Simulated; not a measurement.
NiN$_{2}$ in space group P4/mbm (No. 127; Ni on 2a, N on 4h) under volume change, plane-wave PAW PBEsol, shape and atoms relaxed at each volume.

| V (Å³/atom) | E − E(relaxed) (meV/atom) | P (GPa) |
|---|---|---|
| 7.515 | 39.3 | 18.78 |
| 7.762 | … | … |
| 8.010 | 3.8 | 5.08 |
| 8.258 | 0.0 | 0.00 |
| 8.506 | 3.3 | -4.14 |
| 8.753 | … | … |
| 9.001 | 26.4 | -10.37 |

Q: Some entries are withheld; supply them.

A: 
- 7.762, E − E(relaxed) (meV/atom): 16.3
- 7.762, P (GPa): 11.28
- 8.753, E − E(relaxed) (meV/atom): 12.4
- 8.753, P (GPa): -7.56

Q: What does a third-order Birch–Murnaghan fit give for V₀, B₀ and B′?

A: V₀ = 8.26 Å³/atom, B₀ = 153 GPa, B′ = 5.6.

The start of the workflow was typed in or built on a structure type; neither database checked (COD, Materials Project) lists it. Whether it is the stable phase at ambient conditions was not checked. The cell was relaxed with PBEsol under the symmetry of its start. At this level the phase is dynamically unstable (imaginary phonons). The workflow began spin-polarised and lost its moments. The volume moved by 24 % from the start of the relaxation. Its formation energy is positive at this level, so the cell may be metastable or incomplete.

Potentials: the earlier of the program's two PAW sets. The files were generated under PBE; for other functionals the program regenerates the frozen cores, and for LDA and PBEsol the local potential too.
